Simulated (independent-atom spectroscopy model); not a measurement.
Photoelectron survey of NbCr₂

Material: NbCr₂, density 7.712 g/cm³ (from a cell in the Crystallography Open Database). Simulated without chemical shifts from Dirac-Slater cross sections, dipole angular factors and TPP-2M paths; analyser transmission is flat. The TPP-2M gap parameter is set to 0, which shortens the paths if the solid is an insulator. At this photon energy non-dipole terms are ignored and TPP-2M is extrapolated. Listed are full shells bound by more than 14 eV, with kinetic energy above 150 eV and area above 1 % of the strongest (a doublet is listed only if both partners pass the cuts on binding and kinetic energy, and then whole if its stronger partner passes 1 %); Auger lines and the 2s levels of N, O and F are left out, and shallow levels are bands in real solids.

Conditions: photon energy 9251.7 eV, 60° between source and analyser.

```csv
binding energy (eV),assignment,relative intensity
56.4,Nb 4s,1.3
74.1,Cr 3s,2.3
360.6,Nb 3p3/2,6.1
376.1,Nb 3p1/2,3.5
466.6,Nb 3s,7.3
574.1,Cr 2p3/2,4.9
583.8,Cr 2p1/2,2.6
696.0,Cr 2s,15.9
2371.0,Nb 2p3/2,32.9
2465.0,Nb 2p1/2,18.5
2698.0,Nb 2s,32.5
5989.0,Cr 1s,100.0
```

Task: How do the shares of the listed intensity compare with the atomic fractions?

Result: Cr: 55.2 % of the intensity, 66.7 % of the atoms; Nb: 44.8 % of the intensity, 33.3 % of the atoms. Subshell cross sections and mean free paths differ from peak to peak.
